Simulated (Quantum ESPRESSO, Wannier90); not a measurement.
## MoSe$_{2}$ monolayer, plane waves to Wannier functions

```xyz
3
Lattice="3.3260 0.0000 0.0000 -1.6630 2.8804 0.0000 0.0000 0.0000 17.3061" Properties=species:S:1:pos:R:3 pbc="T T F"
Mo     0.0000     0.0000     0.0000
Se    -1.6630     0.9601    -1.6530
Se    -1.6630     0.9601     1.6530
```

Materials Project entry mp-1018807; symmetrised, unrelaxed at this level. Computed values, not measurements, from PBEsol: Quantum ESPRESSO (norm-conserving PseudoDojo potentials, cutoff 69 Ry, spinors with spin-orbit coupling) on a Γ-centred 6×6×1 mesh, then Wannier90. Density: 12×12×1 mesh, cold smearing 0.01 Ry. The layer is cut from the bulk entry, unrelaxed, and repeats every 17.3 Å along c.

A tight-binding model is made by disentanglement and projection with no localisation steps (num_iter = 0), so the 22 orbitals stay atom-like: hydrogen-like Mo: d; Se: p, axes along x, y, z; frozen window up to 4.16 eV relative to the valence-band maximum. It follows pw.x to 8.1 meV rms for states up to 2.3 eV relative to the valence-band maximum. Matrix elements depend on this choice of orbitals and windows.

Q: What are the on-site energies relative to the valence-band maximum, and how fast do the hoppings decay?

A: 
```
atom                   orbitals  energy (eV)
----  -------------------------  -----------
Mo1                   dz2↑ dz2↓        -0.37
Mo1         dxz↑ dxz↓ dyz↑ dyz↓         0.45
Mo1   dx2-y2↑ dx2-y2↓ dxy↑ dxy↓        -0.22
Se2                     pz↑ pz↓        -1.68
Se2             px↑ px↓ py↑ py↓        -1.44
Se3                     pz↑ pz↓        -1.68
Se3             px↑ px↓ py↑ py↓        -1.44
```

```
distance of the centres (Å)  largest modulus (eV)
---------------------------  --------------------
2–3                                           1.4
3–4                                           1.1
4–5                                          0.18
5–6                                         0.059
6–7                                         0.089
7–8                                         0.016
```
